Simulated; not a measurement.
**SrMoO3: computed property card**

SrMoO3:
```cif
data_Mo2O6Sr2
_chemical_formula_sum 'Sr2 Mo2 O6'
_space_group_name_H-M_alt 'P 1'
_space_group_IT_number 1
_cell_length_a 5.58622
_cell_length_b 5.58622
_cell_length_c 5.58600
_cell_angle_alpha 60.002
_cell_angle_beta 119.998
_cell_angle_gamma 90.000
loop_
_space_group_symop_operation_xyz
  'x, y, z'
loop_
_atom_site_label
_atom_site_type_symbol
_atom_site_fract_x
_atom_site_fract_y
_atom_site_fract_z
_atom_site_occupancy
Sr1 Sr 0.74997 0.25003 0.49998 1
Sr2 Sr 0.25003 0.74997 0.50002 1
Mo1 Mo 0.50000 0.00000 0.00000 1
Mo2 Mo 0.00000 0.50000 0.00000 1
O1 O 0.24971 0.75029 0.99986 1
O2 O 0.75029 0.24971 0.00014 1
O3 O 0.25008 0.25008 0.50000 1
O4 O 0.74992 0.74992 0.50000 1
O5 O 0.74980 0.74980 0.00000 1
O6 O 0.25020 0.25020 0.00000 1
```

Space group Pm-3m (No. 221), cubic perovskite; conventional cell a = b = c = 3.950 Å, α = β = γ = 90.00°.

Method: DFT-PBEsol with PAW potentials. The cell and atoms are relaxed at this level. Other levels are named where they apply.

**Cell and energy**

```yaml
volume_per_atom: 12.33 Å³
density: 6.24 g/cm³
Formation energy from the elements (no fitted shifts): -2.46 eV/atom
```

**Electronic structure**

```yaml
electronic_character: metallic (no gap)
Density of states at the Fermi level: 0.37 states/eV per atom (mean over ±0.08 eV)
```

**Magnetism**

```yaml
magnetic_order: non-magnetic (starting moments vanished)
```

**Mechanics**

```yaml
Bulk modulus (Birch–Murnaghan fit): 197 GPa
Pressure derivative B′: 3.8
```

**Charges**

```yaml
bader_charges: Sr +1.58, Mo +2.14, O -1.24 e
```

The first step of the workflow began from a Materials Project structure, measured or hypothetical; the Crystallography Open Database copy checked does not list it. Its standing as an ambient phase is unchecked. The cell keeps a stress of up to 0.2 GPa. The cell was relaxed with PBEsol under the symmetry of its start; its stability against distortions is not shown here. The workflow began spin-polarised and lost its moments. No Hubbard U is applied. Point labels and valley counts follow the cell and symmetry of the run, lower than the named group. The references are the lowest solids computed at this level, not always the standard phases (solids in place of the gases). Scalar-relativistic: spin–orbit coupling is off unless named, which matters more the heavier the elements.

Potentials: the later of the program's two PAW sets.
